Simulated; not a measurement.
In₂Se₃ (La2O3 or Ni2Al3 type), relaxed with r²SCAN (plane waves, PAW): a = 3.974 Å, b = 3.974 Å, c = 9.870 Å, α = 90.00°, β = 90.00°, γ = 120.00°.

| Quantity | Value |
|---|---|
| gap (eV) | 0.51 |
| ΔH_f (eV/atom) | -0.65 |

### Question
The same phase is relaxed and computed with PBEsol in the same code. What are the cell and these values now?

### Answer
a = 3.946 Å, b = 3.946 Å, c = 9.585 Å, α = 90.00°, β = 90.00°, γ = 120.00°.

- gap (eV) = none
- ΔH_f (eV/atom) = -0.47

Constructed cells (a structure type filled with these elements, in neither database checked): In2Se3, La2O3 or Ni2Al3 type. Unstable at this level: In2Se3, La2O3 or Ni2Al3 type with PBEsol. All cells were relaxed under the symmetry of their starts (and spin orders); stability against distortions was not tested throughout. Scalar-relativistic: spin–orbit coupling is off unless named, which matters more the heavier the elements.

Potentials: the earlier of the program's two PAW sets. The files were generated under PBE; for other functionals the program regenerates the frozen cores, and for LDA and PBEsol the local potential too.

The program is a plane-wave DFT code.

Formation energies count from the lowest solids of the elements computed at the same level, not from gases.
